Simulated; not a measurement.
A plane-wave DFT run (scalar-relativistic PAW potentials unless the input names others): input and command.

```yaml
crystal:
  lattice:
    - [3.2409152227, 1.8711432762, 4.7693592639]
    - [-3.2409152227, 1.8711432762, 4.7693592639]
    - [0.0, -3.7422865524, 4.7693592639]
  atoms:
    - { symbol: Xx, position: [0.8978877215, 0.8978877215, 0.8978877215] }
    - { symbol: Te, position: [0.6021122785, 0.6021122785, 0.6021122785] }
    - { symbol: Te, position: [0.1021122785, 0.1021122785, 0.1021122785] }
    - { symbol: Te, position: [0.3978877215, 0.3978877215, 0.3978877215] }
    - { symbol: O, position: [0.1173684889, 0.3826315111, 0.75] }
    - { symbol: O, position: [0.75, 0.1173684889, 0.3826315111] }
    - { symbol: O, position: [0.3826315111, 0.75, 0.1173684889] }
    - { symbol: O, position: [0.8826315111, 0.6173684889, 0.25] }
    - { symbol: O, position: [0.25, 0.8826315111, 0.6173684889] }
    - { symbol: O, position: [0.6173684889, 0.25, 0.8826315111] }
basis:
  ecutwfc: 420
kpoints:
  mp_grid: { grid: [6, 6, 6] }
hamiltonian:
  xc: pbe
scf:
  occupations: { method: gaussian, width: 0.02 }
  max_iter: 100
output:
  forces: true
  eigenvalues: true
  stress: true
```

```bash
dft run input.yaml --threads 1 --pin off --max-ram 2560MiB --backend cpu --events-out ev --progress --plain --runs-dir out
```

Q: Will this input run?

A: The program refuses it, because of an unknown element (crystal.atoms[0].symbol: "Te" → "Xx"). With the sound run's settings it is accepted.

Abridged log:
```
Error: YAML parse error: error: line 7 column 17: `Xx` is not an element symbol (H … Og, case-exact)
 --> <input>:7:17
  |
5 |     - [0.0, -3.7422865524, 4.7693592639]
6 |   atoms:
7 |     - { symbol: Xx, position: [0.8978877215, 0.8978877215, 0.8978877215] }
  |                 ^ `Xx` is not an element symbol (H … Og, case-exact)
8 |     - { symbol: Te, position: [0.6021122785, 0.6021122785, 0.6021122785] }
9 |     - { symbol: Te, position: [0.1021122785, 0.1021122785, 0.1021122785] }
  |
```